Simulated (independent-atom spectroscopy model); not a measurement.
**Ba₄Ti₃O₁₀: electron backscattering and penetration**

Material: Ba₄Ti₃O₁₀, density 5.748 g/cm³ (from a DFT-relaxed cell). Monte Carlo simulation with 6000 electron tracks, free-atom Dirac elastic cross sections and the Joy-Luo stopping power; no straggling, secondaries or channelling.

Input settings:

```yaml
task: "sem"
elements: ["Ba", "Ti", "O"]
counts: [4, 3, 10]
density: 5.748   # g/cm^3
beam_energy: [10, 15, 30]   # keV
tilt: 0   # deg
```

Beam tilt 0° from the normal.

```
beam (keV)  backscatter coefficient  mean exit energy / beam energy  depth holding 99 % of tracks (nm)  median deposition depth (nm)  radius holding 90 % of exits (nm)
        10                     0.33                            0.71                                530                           160                                290
        15                     0.33                            0.71                               1000                           320                                550
        30                     0.34                            0.72                               3200                           980                               1800
```

Run: 1.7 s of CPU time on 1 thread of Intel(R) Xeon(R) Processor @ 2.60GHz (shared host), peak memory 0.87 GiB.
